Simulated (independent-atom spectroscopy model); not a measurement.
# X-ray reflectivity of Au / SiC

Calculated: specular X-ray reflectivity by Parratt recursion with Névot-Croce roughness and Henke factors; no beam divergence or background; θ is the grazing angle of incidence, not 2θ. Photon energy 10000 eV; layers from the top.

```
layer  density (g/cm³)  thickness (nm)  roughness of its top (nm)
   Au            18.83            16.6                       0.77
  SiC             3.21       substrate                       0.65
```

| θ (°) | log₁₀ R |
| --- | --- |
| 0.1 | -0.02 |
| 0.15 | -0.03 |
| 0.2 | -0.04 |
| 0.25 | -0.05 |
| 0.3 | -0.07 |
| 0.35 | -0.09 |
| 0.4 | -0.15 |
| 0.45 | -0.43 |
| 0.5 | -1.18 |
| 0.55 | -1.06 |
| 0.6 | -2.11 |
| 0.65 | -1.78 |
| 0.7 | -1.72 |
| 0.75 | -2.50 |
| 0.8 | -2.82 |
| 0.85 | -2.30 |
| 0.9 | -2.56 |
| 0.95 | -3.88 |
| 1 | -3.21 |
| 1.05 | -2.93 |
| 1.1 | -3.29 |
| 1.15 | -5.14 |
| 1.2 | -3.79 |
| 1.25 | -3.56 |
| 1.3 | -3.94 |
| 1.35 | -5.78 |
| 1.4 | -4.45 |
| 1.45 | -4.20 |
| 1.5 | -4.54 |
| 1.55 | -5.89 |
| 1.6 | -5.16 |
| 1.65 | -4.85 |
| 1.7 | -5.13 |
| 1.75 | -6.12 |
| 1.8 | -5.91 |
| 1.85 | -5.54 |
| 1.9 | -5.74 |
| 1.95 | -6.49 |
| 2 | -6.66 |
| 2.05 | -6.26 |
| 2.1 | -6.39 |
| 2.15 | -6.96 |
| 2.2 | -7.36 |
| 2.25 | -7.02 |
| 2.3 | -7.09 |
| 2.35 | -7.53 |
| 2.4 | -8.00 |
| 2.45 | -7.81 |
| 2.5 | -7.82 |
| 2.55 | -8.16 |

The reflectivity stays below one half from 0.45° on. Away from its ends the grid shows 11 minima deeper than 0.02 in log₁₀ R, and log₁₀ R is -8.2 at 2.55°.
